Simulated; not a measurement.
Gd2O3:
```yaml
crystal:
  lattice:
    - [6.65438, 1.85129, 0.00000]
    - [-6.65438, 1.85129, 0.00000]
    - [-3.08063, 0.00000, 5.61575]
  atoms:
    - { symbol: Gd, position: [0.62622, 0.37378, 0.95924] }
    - { symbol: Gd, position: [0.37378, 0.62622, 0.04076] }
    - { symbol: O, position: [0.75000, 0.25000, 0.75000] }
    - { symbol: O, position: [0.42724, 0.57276, 0.76056] }
    - { symbol: O, position: [0.57276, 0.42724, 0.23944] }
    - { symbol: Gd, position: [0.12622, 0.87378, 0.45924] }
    - { symbol: Gd, position: [0.87378, 0.12622, 0.54076] }
    - { symbol: O, position: [0.25000, 0.75000, 0.25000] }
    - { symbol: O, position: [0.92724, 0.07276, 0.26056] }
    - { symbol: O, position: [0.07276, 0.92724, 0.73944] }
```

Relaxed with PBEsol. The run started spin-polarised and ended antiferromagnetic, with ordering vector q = (1 1 1)/2 of the five-atom trigonal cell. Special points in fractions of this cell's reciprocal vectors: Γ (0.000, 0.000, 0.000); C (0.275, 0.275, 0.000); C2 (-0.275, 0.725, 0.000); Y2 (-0.500, 0.500, 0.000); M2 (-0.500, 0.500, 0.500); D (-0.250, 0.750, 0.500); D2 (0.250, 0.250, 0.500); A (0.000, 0.000, 0.500); L2 (0.000, 0.500, 0.500); V2 (0.000, 0.500, 0.000).

Problem. List the band energies nearest the valence-band maximum at these points for the unnamed program at the PBEsol level (PAW).

Solution. In eV from the valence-band maximum; about four levels below and three above (degenerate sets whole), none deeper than 8.9 eV; points with the same levels are listed once.

```
k                       below                above
----  -----------------------  -------------------
Γ ↑    -0.35 -0.34 -0.32 0.00       3.31 3.49 3.52
C ↑   -0.61 -0.51 -0.29 -0.29       3.39 3.46 3.50
Y2 ↑  -0.57 -0.33 -0.30 -0.27       3.38 3.44 3.46
M2 ↑  -0.62 -0.58 -0.44 -0.28       3.40 3.50 3.53
D ↑   -0.55 -0.49 -0.45 -0.19       3.38 3.40 3.51
A ↑   -0.39 -0.38 -0.21 -0.03  3.43 3.45 3.51 3.52
L2 ↑  -0.50 -0.48 -0.30 -0.26       3.35 3.43 3.48
V2 ↑  -0.58 -0.58 -0.43 -0.29       3.39 3.45 3.50
```

Space group P-3m1. The first step of the workflow began from a Materials Project structure, measured or hypothetical; the Crystallography Open Database copy checked does not list it. COD files the formula under space group No. 199, 206, so this cell is another polymorph or a model. Whether it is the stable phase at ambient conditions was not checked. The cell was relaxed with PBEsol under the symmetry of its start, as lowered by the spin order; its stability against distortions is not shown here. Spin order of the final state: antiferromagnetic, chosen from 5 collinear starts compared on coarse meshes (ties went to the first, and starts can fall back to one state), not a proven ground state. The 4f shell is in the valence, and the state reached may lie above the lowest one. No Hubbard U is applied. Point labels and valley counts follow the cell and symmetry of the run, lower than the named group. Scalar-relativistic: spin–orbit coupling is off unless named, which matters more the heavier the elements.

Potentials: the later of the program's two PAW sets.
